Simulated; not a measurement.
**Convergence of Sn$_{3}$Bi with the occupation rule**

Computed with DFT r2SCAN, scalar-relativistic, plane waves, PAW.

```
Sn Bi
1.0
     0.00000    3.84902    3.84902
     3.84902    0.00000    3.84902
     3.84902    3.84902    0.00000
Sn Bi
3 1
Direct
  0.00000 0.00000 0.00000
  0.25000 0.25000 0.25000
  0.75000 0.75000 0.75000
  0.50000 0.50000 0.50000
```

* plane-wave cutoff: 500 eV
* Γ-centred k-mesh: 10×10×10
* spin treatment: unpolarised

The atoms are held and the occupation rule is swept. Energies are extrapolated to zero smearing and count from the reference run, 10×10×10 Γ-centred mesh, Gaussian smearing 0.1 eV. The cell isn't necessarily relaxed at this level. Spin–orbit coupling is left out. Pressure is positive in compression.

```csv
"rule, width (eV)",ΔE (meV/atom),"ΔF, free energy (meV/atom)",P (GPa)
Gaussian 0.1,0.00,0.00,-0.36
Gaussian 0.3,1.54,-10.3,-0.38
Fermi–Dirac 0.05,?,?,?
Fermi–Dirac 0.1,1.09,-7.04,-0.38
Fermi–Dirac 0.3,1.66,-83.1,-0.16
Methfessel–Paxton 0.01,?,?,?
Methfessel–Paxton 0.05,-0.19,0.72,-0.36
Methfessel–Paxton 0.1,?,?,?
cold 0.01,-0.19,0.71,-0.36
cold 0.02,-0.19,0.70,-0.36
cold 0.05,?,?,?
cold 0.3,0.55,2.58,-0.38
tetrahedron,3.49,4.39,-0.36
```

Question: Fill in the withheld rows.

Answer: The withheld rows:

| rule, width (eV) | ΔE (meV/atom) | ΔF, free energy (meV/atom) | P (GPa) |
| --- | --- | --- | --- |
| Fermi–Dirac 0.05 | 0.18 | -0.72 | -0.37 |
| Methfessel–Paxton 0.01 | -0.19 | 0.72 | -0.36 |
| Methfessel–Paxton 0.1 | -0.15 | 0.91 | -0.36 |
| cold 0.05 | -0.26 | 0.70 | -0.35 |

Timing: 13 timed runs behind this (r2SCAN single point; inputs of 4 atoms) took 31 to 58 s of wall time each (median 32 s), on one thread of Arm Neoverse V1 or Intel Xeon at 2.5 GHz (Skylake/Cascade Lake). Launch command: `dft run input.yaml --threads 1 --pin off --max-ram 2560MiB --backend cpu --events-out ev --progress --plain --runs-dir out`. The hosts were shared, so the times are rough. The program was a development build.
